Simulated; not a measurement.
Ru:
```
Ru
1.0
    3.96120     0.00000     0.00000
   -1.98060     3.43050     0.00000
    0.00000     0.00000    26.00000
Ru
2
Direct
  0.33333   0.66667   0.50000
  0.66667   0.33333   0.50000
```
Free-standing layer in the xy plane with vacuum along z and no interaction between images.

Relaxed with PBE. Special points in fractions of this cell's reciprocal vectors: Γ (0.000, 0.000, 0.000); M (0.500, 0.000, 0.000); K (0.333, 0.333, 0.000).

### Question
List the band energies nearest the Fermi level at these points for the unnamed program at the PBE level (PAW).

### Answer
In eV from the Fermi level; about four levels below and three above (degenerate sets whole), none deeper than 8.9 eV; points with the same levels are listed once.

```csv
k,below,above
Γ,-1.80 -1.80 -1.77 -1.77,0.65 0.65 0.92
M,-2.61 -0.48 -0.40 -0.25,0.88 1.41 1.73
K,-1.48 -1.48 -0.25 -0.25,1.71 2.50 2.50
```

Space group P6/mmm (flat honeycomb-type). The layer was typed in or built on a layer type; whether it exists free-standing was not checked. It is flat by the symmetry kept. Symmetry was held in the PBE relaxation. At this level the flat layer is dynamically unstable (imaginary phonons). The workflow began spin-polarised and lost its moments. Spin–orbit coupling is left out wherever it is not named.

Potentials: the later of the program's two PAW sets.
